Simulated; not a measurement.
# ZnAu: relaxation

Run with:

```bash
dft run input.yaml --threads 2 --pin off --max-ram 2560MiB --backend cpu --events-out ev --progress --plain --runs-dir out
```

Input:

```yaml
crystal:
  lattice:
    - [3.256151, 0.0, 0.0]
    - [0.0, 3.256151, 0.0]
    - [0.0, 0.0, 3.256151]
  atoms:
    - { symbol: Au, position: [0.5, 0.5, 0.5] }
    - { symbol: Zn, position: [0.0, 0.0, 0.0] }
  symmetry: { tolerance: 0.0003 }
kpoints:
  mp_grid: { grid: [10, 10, 10], shift: [0, 0, 0] }
magnetization:
  spin_polarized: false
scf:
  occupations: { method: gaussian, width: 0.0316 }
  lower_state_search: "off"
hamiltonian:
  pseudopotentials: { kind: paw }
  xc: r2scan
basis:
  ecutwfc: 500
  fft_grid_basis: typed
relax:
  max_steps: 80
  cell: { p_target: 0.0 }
  f_tol: 0.03
output:
  forces: true
  stress: true
  eigenvalues: true
  bader: true
  populations: true
  elf: true
  write_potential: true
  volumetric_format: npy
  dos:
    e_range: [-12, 8]
    de: 0.05
    projected: { site_lists: { Au: [Au], Zn: [Zn] } }
checkpoint:
  read: saved_state
```

Origin of the cell: a known structure type with other elements, at an estimated volume, so it need not be a known compound.

The saved state is a converged single point of the same cell.

Steps («new basis» is an SCF on plane waves selected anew at the same cell):

```
step  ΔF (meV/atom)  max force component (eV/Å)  P (GPa)  volume (Å³)  SCF iterations   step was
   1            0.0                       0.000   -10.52        34.52               6   accepted
   2          -45.6                       0.000     7.57        29.72               8   accepted
   3          -60.9                       0.000    -1.53        31.56               8   accepted
   4          -61.9                       0.000    -0.03        31.20               7   accepted
   5          -61.3                       0.000    -0.07        31.20               7  new basis
   6          -61.4                       0.000     0.00        31.19               5   accepted
   7          -61.3                       0.000     0.00        31.19               5  new basis
```

Step 1, with forces in eV/Å:

```xyz
2
Lattice="3.256 0.000 0.000 0.000 3.256 0.000 0.000 0.000 3.256" Properties=species:S:1:pos:R:3:forces:R:3 pbc="T T T" step=1
Au    1.628    1.628    1.628    0.000    0.000    0.000
Zn    0.000    0.000    0.000    0.000    0.000    0.000
```

Step 2, with forces in eV/Å:

```xyz
2
Lattice="3.097 0.000 0.000 0.000 3.097 0.000 0.000 0.000 3.097" Properties=species:S:1:pos:R:3:forces:R:3 pbc="T T T" step=2
Au    1.549    1.549    1.549    0.000    0.000    0.000
Zn    0.000    0.000    0.000    0.000    0.000    0.000
```

Step 3, with forces in eV/Å:

```xyz
2
Lattice="3.160 0.000 0.000 0.000 3.160 0.000 0.000 0.000 3.160" Properties=species:S:1:pos:R:3:forces:R:3 pbc="T T T" step=3
Au    1.580    1.580    1.580    0.000    0.000    0.000
Zn    0.000    0.000    0.000    0.000    0.000    0.000
```

Step 7, with forces in eV/Å:

```xyz
2
Lattice="3.148 0.000 0.000 0.000 3.148 0.000 0.000 0.000 3.148" Properties=species:S:1:pos:R:3:forces:R:3 pbc="T T T" step=7
Au    1.574    1.574    1.574    0.000    0.000    0.000
Zn    0.000    0.000    0.000    0.000    0.000    0.000
```

- Free energy lowered by: 61.3 meV/atom
- Volume change: -9.67 %
- Final pressure: 0.00 GPa
- Relaxation steps listed: 7
- Formation energy (elements under the same functional, gases as molecules, uncorrected): -0.221 eV/atom

Caveats: no moments, though an odd count or open d shells may carry them; no spin-orbit coupling, though heavy elements are present; the relaxation held the start's symmetry, so the end may be a saddle point.

The run took 14 s of wall time on 2 CPU thread(s) of a shared host, from a saved density.
